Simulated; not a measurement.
## HgPt2Br2: settings compared

Run with:

```bash
dft run input.yaml --threads 1 --pin off --max-ram 2560MiB --backend cpu --events-out ev --progress --plain --runs-dir out
```

Input:

```yaml
crystal:
  lattice:
    - [4.1503637, 0.01292686, -0.025286]
    - [0.02561767, 8.13407363, -0.01013512]
    - [-2.02992092, -0.01416287, 6.38907243]
  atoms:
    - { symbol: Pt, position: [0.568891, 0.142051, 0.361356] }
    - { symbol: Pt, position: [0.337991, 0.642865, 0.061928] }
    - { symbol: Pt, position: [0.384603, 0.851621, 0.571341] }
    - { symbol: Pt, position: [0.592584, 0.339015, 0.899796] }
    - { symbol: Hg, position: [0.970521, 0.970642, 0.002221] }
    - { symbol: Hg, position: [0.997776, 0.490709, 0.515576] }
    - { symbol: Br, position: [0.204924, 0.396385, 0.258651] }
    - { symbol: Br, position: [0.805743, 0.835702, 0.271643] }
    - { symbol: Br, position: [0.85313, 0.628233, 0.817268] }
    - { symbol: Br, position: [0.180346, 0.126395, 0.75615] }
kpoints:
  mp_grid: { grid: [5, 3, 3], shift: [0.5, 0.0, 0.0] }
magnetization:
  spin_polarized: false
scf:
  occupations: { method: methfessel_paxton, width: 0.0468 }
hamiltonian:
  pseudopotentials: { kind: paw }
  xc: r2scan
basis:
  ecutwfc: 500
output:
  forces: true
  stress: true
  eigenvalues: true
```

Origin of the cell: a known structure type with other elements, at an estimated volume, so it need not be a known compound.

Output of this run (shortened):

```
Pseudopotentials: kind: paw
Pseudopotential: Pt, paw, valence charge 18, recommended cutoff 500 eV (meta_gga), Pt.paw
Pseudopotential: Hg, paw, valence charge 20, recommended cutoff 500 eV (meta_gga), Hg.paw
Pseudopotential: Br, paw, valence charge 7, recommended cutoff 500 eV (meta_gga), Br.paw
Functional definition: r2SCAN
  exchange = r2scan_x(k0 = k0, k1 = k1, a1 = a1)
  correlation = r2scan_c
Crystal: 10 atoms, lattice volume = 215.271 Å³
Basis set: ecut = 500 eV, 5481 PW (Γ), exchange–correlation on 128×240×200 points (64 copies of the dense FFT grid, shifted against one another)
Bands: 84, of which v1, the nominal top of the filled ones, is band 70 counted from 1 (69 counted from 0)
Symmetry: 1 space group operations
[… 11 lines left out …]
Initial density: superposition of atomic densities (neutral atoms: chi_scale 0, normalization atom), corrected by the library's trained network
Functional: x = r2scan, c = r2scan; τ floored in thin density (d = 2e-4 eV/Å³)
SCF iter   1: F=—  HF=-88966.163775 eV  Δρ=1.76e-2  dr2=9.47e-1  dr2_τ=1.56e-1  defer=33
SCF iter   2: F=—  HF=-88966.040824 eV  S|Δr|=    0.00e0  Δρ=5.60e-3  dr2=5.36e-2  dr2_τ=3.31e-2  defer=186
SCF iter   3: F=—  HF=-88966.050090 eV  S|Δr|=    0.00e0  Δρ=2.77e-3  dr2=1.38e-2  dr2_τ=1.10e-3  defer=117
SCF iter   4: F=—  HF=-88966.052842 eV  S|Δr|=    0.00e0  Δρ=1.61e-3  dr2=1.17e-2  dr2_τ=1.64e-3  defer=117
SCF iter   5: F=—  HF=-88966.051707 eV  S|Δr|=    0.00e0  Δρ=3.55e-4  dr2=2.73e-4  dr2_τ=3.85e-5  defer=117
SCF iter   6: F=—  HF=-88966.051811 eV  S|Δr|=    0.00e0  Δρ=2.41e-4  dr2=2.21e-4  dr2_τ=2.90e-5  defer=117
SCF iter   7: F=—  HF=-88966.051800 eV  S|Δr|=    0.00e0  Δρ=8.13e-5  dr2=1.80e-5  dr2_τ=2.62e-6  defer=117
SCF iter   8: F=—  HF=-88966.051572 eV  S|Δr|=    0.00e0  Δρ=2.17e-5  dr2=1.16e-6  dr2_τ=1.06e-7  defer=117
SCF iter   9: F=—  HF=-88966.051573 eV  S|Δr|=    0.00e0  Δρ=1.63e-5  dr2=1.31e-6  dr2_τ=1.24e-7  defer=117
SCF iter  10: F=—  HF=-88966.051573 eV  S|Δr|=    0.00e0  Δρ=6.20e-6  dr2=1.52e-7  dr2_τ=2.47e-8  defer=117
SCF iter  11: F=-88966.051573 eV  HF=-88966.051573 eV  S|Δr|=    0.00e0  Δρ=1.50e-6  dr2=7.88e-9  dr2_τ=3.46e-10
SCF 1 converged in 11 iterations: F = -88966.051573 eV  dr2 = 7.88e-9
SCF converged after 11 iterations
Stability not checked: this state was not tested for a lower state beside it, because cold or Methfessel-Paxton smearing, or corrected tetrahedra, fill the levels in a way that the test cannot read (fill_not_monotonic; […]
Free energy (F): -88966.051573 eV
Harris-Foulkes:  -88966.051573 eV  (|F-HF|=2.68e-9)
Internal energy: -88966.051032 eV  (E = F + TS)
E sigma→0 (E₀):  -88966.051437 eV
Entropy (-TS):   -0.000541 eV (-0.054 meV/atom)
Fermi energy:    12.555010 eV
--- Per-component energies (eV) ---
  E_band       = -2072.927612
  E_kinetic    = 4314.001907
  E_local      = -15518.578078  (includes V_loc(G=0)·N_el)
  E_nonlocal   = 1252.782881
  E_hartree    = 6136.785937
  E_xc         = -2413.466221
  E_vxc        = -2378.698786  (∫ρ·V_xc dr)
  E_paw        = -66952.487008  (= ΣΔE_a)
  E_vpaw       = -2164.373491  (= ΣTr[D̂ρ^β])
  E_aug_tail   = 0.001396  (compensation charges beyond the density's cutoff)
  E_vtau       = 148.365954  (kinetic-family band-sum trace: ∫τ·v_τ [+ j·A + Jᵃ·Aᵃ] dr)
  E_ewald      = -15783.235237
  E_core_change = -1.856608  (= ΣΔE_core)
  E_smearing   = -0.000541  (= −TS)
  Σ components = -88966.051573   (vs F -88966.051573, Δ=0.00e0)
--- Forces (eV/Å), atoms counted from 1 ---
[… 5 lines left out …]
  atom   6  Hg    -1.618876     0.688912     2.803596
  atom   7  Br     2.445210    -2.522357    -2.539035
  atom   8  Br    -1.545101    -0.225744     2.244509
  atom   9  Br    -3.564454    -0.781480    -3.058792
  atom  10  Br     0.979715     0.477303    -1.316614
  max |Σ_I F_I| component: 1.31e-5 eV/Å
--- Stress (GPa, compression-positive) ---
        9.767202       0.945816      -4.247340
        0.945816       0.204209       0.403049
       -4.247340       0.403049      10.820663
  P = ⅓ Tr σ = 6.9307 GPa (69.307 kbar)
```

The same input was run again with these changes:

1. `hamiltonian.hubbard` default → { sites: [{ species: Pt, l: d, u_eff: 1.0 }], double_counting: fll }
2. `scf.eigensolver.kind` default → davidson
3. `scf.lower_state_search` default → light; `scf.eigensolver.kind` default → davidson
4. `basis.ecutwfc` 500 → "30 meV"; `scf.max_iter` default → 100

```json
{"run": "base", "end": "converged", "SCF iterations": "11", "P (GPa)": "6.93", "max force component (eV/Å)": "3.564", "moment (μB)": "–", "ΔE(σ→0) (meV/atom)": "0"}
{"run": "1", "end": "converged", "SCF iterations": "12", "P (GPa)": "6.91", "max force component (eV/Å)": "3.556", "moment (μB)": "–", "ΔE(σ→0) (meV/atom)": "–"}
{"run": "2", "end": "converged", "SCF iterations": "10", "P (GPa)": "6.93", "max force component (eV/Å)": "3.564", "moment (μB)": "–", "ΔE(σ→0) (meV/atom)": "0.00"}
{"run": "3", "end": "converged", "SCF iterations": "10", "P (GPa)": "6.93", "max force component (eV/Å)": "3.564", "moment (μB)": "–", "ΔE(σ→0) (meV/atom)": "0.00"}
{"run": "4", "end": "input refused", "SCF iterations": "0", "P (GPa)": "–", "max force component (eV/Å)": "–", "moment (μB)": "–", "ΔE(σ→0) (meV/atom)": "–"}
```

Energies are compared only where functional, datasets, charge and starting cell are the same.

Caveats of the base run: no moments, though an odd count or open d shells may carry them; no spin-orbit coupling, though heavy elements are present; the k mesh is coarse if the cell is a metal.

The base run took 83 s on 1 thread of Intel(R) Xeon(R) Platinum 8259CL CPU @ 2.50GHz (Skylake/Cascade Lake), on a shared host, peak memory 1 GiB, from the program's own first density.
